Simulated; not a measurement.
Consider the following.

TiO2:
```xyz
12
Lattice="5.8489 0.0000 0.0000 0.0000 3.6779 0.0000 0.0000 0.0000 8.9533" Properties=species:S:1:pos:R:3 pbc="T T T"
Ti     2.8918     0.9195     7.7418
Ti     2.9572     2.7584     1.2115
Ti     0.0327     2.7584     3.2652
Ti     5.8162     0.9195     5.6882
O      2.6694     2.7584     8.2219
O      3.1795     0.9195     0.7314
O      0.2550     0.9195     3.7452
O      5.5939     2.7584     5.2081
O      4.3939     0.9195     6.8346
O      1.4551     2.7584     2.1187
O      4.3795     2.7584     2.3580
O      1.4694     0.9195     6.5953
```

This is the LDA-relaxed structure. x, y and z are the axes in which the lattice vectors are written.

**Question.** All from LDA (plane waves, PAW), unless another level is named. Predict the static dielectric constant ε0 (ions relaxed, cell fixed).

**Answer.** 10.5 (xx), 16.0 (yy), 11.1 (zz).

**Question.** Give the electronic dielectric constant ε∞ (DFPT).

**Answer.** 4.35 (xx), 4.40 (yy), 4.28 (zz).

**Question.** Give the Born charges (a third of the trace).

**Answer.** Ti +5.35, O -2.71 to -2.64 e.

Space group Pnma. The first step of the workflow began from a Materials Project structure, measured or hypothetical; the Crystallography Open Database files this formula in space group No. 62, but the cells were not matched. It is not the phase usual at ambient conditions (space group No. 61, 136, 141). The cell was relaxed with LDA under the symmetry of its start; whether a distortion lowers the energy is not shown. No spin polarisation was allowed.

Potentials: the later of the program's two PAW sets.
